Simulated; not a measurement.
Zr:
```
Zr
1.0
   -1.74074     1.74074     1.74074
    1.74074    -1.74074     1.74074
    1.74074     1.74074    -1.74074
Zr
1
Cartesian
  0.00000   0.00000   0.00000
```

This is the LDA-relaxed structure.

Question: All from LDA in a plane-wave PAW code, unless another level is named. Give the bulk modulus (Birch–Murnaghan fit).

Answer: 965 kbar.

Question: What about the elastic constants (relaxed ions, GPa)?

Answer: C11 = 97.2, C12 = 99.0, C44 = 28.4.

Space group Im-3m (bcc (W type)). This is a known high-temperature phase of the composition, computed here at zero pressure and temperature. The LDA relaxation kept the symmetry of its start; its stability against distortions is not shown here. No spin polarisation was allowed. As this level gives no gap, shear constants depend on the k-mesh and smearing (Fermi–Dirac, 0.1 eV here).

Potentials: the later of the program's two PAW sets.
